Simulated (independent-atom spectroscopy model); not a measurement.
**X-ray reflectivity of Co / AlN / InP**

Simulated: specular X-ray reflectivity by Parratt recursion with Névot-Croce roughness and Henke factors; no beam divergence or background; θ is the grazing angle of incidence, not 2θ. Photon energy 8047.8 eV; layers from the top.

| layer | density (g/cm³) | thickness (nm) | roughness of its top (nm) |
| --- | --- | --- | --- |
| Co | 8.51 | 25.9 | 0.96 |
| AlN | 2.93 | 3.39 | 0.15 |
| InP | 4.81 | substrate | 0.39 |

(θ (°), log₁₀ R): (0.080, -0.03), (0.110, -0.04), (0.140, -0.05), (0.170, -0.06), (0.200, -0.08), (0.230, -0.10), (0.260, -0.12), (0.290, -0.15), (0.320, -0.19), (0.350, -0.26), (0.380, -0.41), (0.410, -0.75), (0.440, -0.99), (0.470, -1.07), (0.500, -1.51), (0.530, -1.84), (0.560, -1.57), (0.590, -1.64), (0.620, -2.15), (0.650, -2.76), (0.680, -2.15), (0.710, -2.03), (0.740, -2.30), (0.770, -3.20), (0.800, -3.15), (0.830, -2.55), (0.860, -2.50), (0.890, -2.83), (0.920, -3.90), (0.950, -3.65), (0.980, -3.03), (1.010, -2.96), (1.040, -3.23), (1.070, -4.05), (1.100, -4.52), (1.130, -3.61), (1.160, -3.43), (1.190, -3.57), (1.220, -4.06), (1.250, -5.36), (1.280, -4.35), (1.310, -3.93), (1.340, -3.88), (1.370, -4.08), (1.400, -4.57), (1.430, -4.83), (1.460, -4.35), (1.490, -4.12), (1.520, -4.14), (1.550, -4.34)

The reflectivity stays below one half from 0.38° on. Away from its ends the grid shows 7 minima deeper than 0.02 in log₁₀ R, and log₁₀ R is -4.3 at 1.55°.
